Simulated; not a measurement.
According to the unnamed program at the PBEsol level (PAW), Cs in the fcc (Cu type) structure (Fm-3m) relaxes to a = 7.569 Å. Cs has 12 nearest neighbours from 5.35 Å (cuboctahedral).

Electronic character: metallic (no gap). Gap from PBEsol with spin–orbit coupling: none (metallic).

An equation-of-state fit gives a bulk modulus of 2.1 GPa. The relaxed-ion elastic constants in GPa are C11 = 2.4, C12 = 1.9, C44 = 1.6. The elastic constants imply a Debye temperature near 42.7 K.

The workflow started from a Materials Project entry (that database holds measured and hypothetical structures alike); the Crystallography Open Database files this formula in space group No. 225, but the cells were not matched. It is not the phase usual at ambient conditions (space group No. 229). Symmetry was held in the PBEsol relaxation; whether a distortion lowers the energy is not shown. As this level gives no gap, shear constants depend on the k-mesh and smearing (Fermi–Dirac, 0.1 eV here). Spin–orbit coupling is left out wherever it is not named.

Potentials: the earlier of the program's two PAW sets. The files were generated under PBE; for other functionals the program regenerates the frozen cores, and for LDA and PBEsol the local potential too.
